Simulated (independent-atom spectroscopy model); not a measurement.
X-ray reflectivity of ZrO₂ / GaP / Hf / Bi₂Se₃ / SrTiO₃

Model calculation of the specular X-ray reflectivity by Parratt recursion with Névot-Croce roughness and Henke factors; no beam divergence or background; θ is the grazing angle of incidence, not 2θ. Photon energy 6930.3 eV; layers from the top.

```tsv
layer	density (g/cm³)	thickness (nm)	roughness of its top (nm)
ZrO₂	5.06	8.88	0.76
GaP	3.57	19.5	0.92
Hf	12.05	16.9	0.54
Bi₂Se₃	6.57	11.9	0.4
SrTiO₃	5.12	substrate	0.5
```

| θ (°) | log₁₀ R |
| --- | --- |
| 0.07 | -0.01 |
| 0.09 | -0.01 |
| 0.11 | -0.02 |
| 0.13 | -0.02 |
| 0.15 | -0.02 |
| 0.17 | -0.03 |
| 0.19 | -0.03 |
| 0.21 | -0.04 |
| 0.23 | -0.04 |
| 0.25 | -0.05 |
| 0.27 | -0.06 |
| 0.29 | -0.08 |
| 0.31 | -0.11 |
| 0.33 | -0.29 |
| 0.35 | -0.70 |
| 0.37 | -0.16 |
| 0.39 | -0.17 |
| 0.41 | -0.27 |
| 0.43 | -0.60 |
| 0.45 | -0.75 |
| 0.47 | -0.38 |
| 0.49 | -0.32 |
| 0.51 | -0.42 |
| 0.53 | -0.71 |
| 0.55 | -1.37 |
| 0.57 | -1.98 |
| 0.59 | -1.88 |
| 0.61 | -1.58 |
| 0.63 | -1.30 |
| 0.65 | -1.24 |
| 0.67 | -1.40 |
| 0.69 | -1.77 |
| 0.71 | -2.07 |
| 0.73 | -1.99 |
| 0.75 | -1.94 |
| 0.77 | -2.01 |
| 0.79 | -2.11 |
| 0.81 | -2.12 |
| 0.83 | -2.15 |
| 0.85 | -2.34 |
| 0.87 | -2.77 |
| 0.89 | -2.70 |
| 0.91 | -2.23 |
| 0.93 | -2.01 |
| 0.95 | -2.02 |
| 0.97 | -2.22 |
| 0.99 | -2.64 |
| 1.01 | -3.29 |
| 1.03 | -3.65 |
| 1.05 | -3.90 |
| 1.07 | -4.76 |
| 1.09 | -3.32 |
| 1.11 | -2.81 |
| 1.13 | -2.60 |
| 1.15 | -2.58 |
| 1.17 | -2.71 |
| 1.19 | -2.98 |
| 1.21 | -3.26 |
| 1.23 | -3.25 |
| 1.25 | -3.14 |

The reflectivity stays below one half from 0.43° on. Away from its ends the grid shows 7 minima deeper than 0.02 in log₁₀ R, and log₁₀ R is -3.1 at 1.25°.
